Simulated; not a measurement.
ScCuO₂:
```cif
data_Cu3O6Sc3
_chemical_formula_sum 'Sc3 Cu3 O6'
_space_group_name_H-M_alt 'R-3m :H'
_space_group_IT_number 166
_space_group_name_Hall '-R 3 2"'
_cell_length_a 3.21569
_cell_length_b 3.21569
_cell_length_c 17.03213
_cell_angle_alpha 90.000
_cell_angle_beta 90.000
_cell_angle_gamma 120.000
loop_
_atom_site_label
_atom_site_type_symbol
_atom_site_symmetry_multiplicity
_atom_site_Wyckoff_symbol
_atom_site_fract_x
_atom_site_fract_y
_atom_site_fract_z
_atom_site_occupancy
Sc1 Sc 3 b 0.00000 0.00000 0.50000 1
Cu1 Cu 3 a 0.00000 0.00000 0.00000 1
O1 O 6 c 0.00000 0.00000 0.10696 1
```
(The calculation used a cell of 4 atoms; values per cell refer to that cell.)

Relaxed at zero pressure with r²SCAN in a plane-wave PAW code.

Problem. The volume is raised by 3 % and shape and atoms relax at that volume. What pressure results, and how do the axes share the change?

Solution. -4.0 GPa; a 1.3 %, b 1.3 %, c 0.4 %; the energy rises by 5 meV/atom.

Problem. The gap sampled on the k-mesh is 2.47 eV before. And after?

Solution. 2.48 eV.

Problem. Give the new structure.

Solution. 
Space group R-3m, hexagonal axes (No. 166); a = 3.2572 Å, b = 3.2572 Å, c = 17.0990 Å, α = 90.00°, β = 90.00°, γ = 120.00°

```tsv
atom	site	symmetry	x	y	z
Sc	3b	-3m	0.0000	0.0000	0.5000
Cu	3a	-3m	0.0000	0.0000	0.0000
O	6c	3m	0.0000	0.0000	0.1073
```

The phase is kept; no other phase was compared at this pressure.

The workflow started from a Materials Project entry (that database holds measured and hypothetical structures alike); the Crystallography Open Database files this formula in space group No. 166, but the cells were not matched. Its standing as an ambient phase is unchecked. Symmetry was held in the r²SCAN relaxation; its stability against distortions is not shown here. The run is not spin-polarised. No Hubbard U is applied.

Potentials: the later of the program's two PAW sets.
